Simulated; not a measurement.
CeO$_{2}$:
```xyz
3
Lattice="0.0000 2.6793 2.6793 2.6793 0.0000 2.6793 2.6793 2.6793 0.0000" Properties=species:S:1:pos:R:3 pbc="T T T"
Ce     0.0000     0.0000     0.0000
O      1.3397     1.3397     1.3397
O      4.0190     4.0190     4.0190
```

Tensor components refer to the Cartesian frame of this cell.

Give the high-frequency dielectric tensor and the Born effective charge tensors of the independent atoms from DFPT, DFT-LDA with PAW potentials.


ε∞:
```
7.72  0.00  0.00
0.00  7.72  0.00
0.00  0.00  7.72
```
Z* of atom 1 (Ce), rows: field, columns: displacement, in e:
```
5.77  0.00  0.00
0.00  5.77  0.00
0.00  0.00  5.77
```
Z* of atom 2 (O), rows: field, columns: displacement, in e:
```
-2.88   0.00   0.00
 0.00  -2.88   0.00
 0.00   0.00  -2.88
```


Space group Fm-3m (fluorite). The cell was relaxed with LDA under the symmetry of its start; phonons on a q-mesh show no instability. The run is not spin-polarised. The 4f shell is in the valence. No Hubbard U is applied. Scalar-relativistic: spin–orbit coupling is off unless named, which matters more the heavier the elements.

Potentials: the later of the program's two PAW sets.
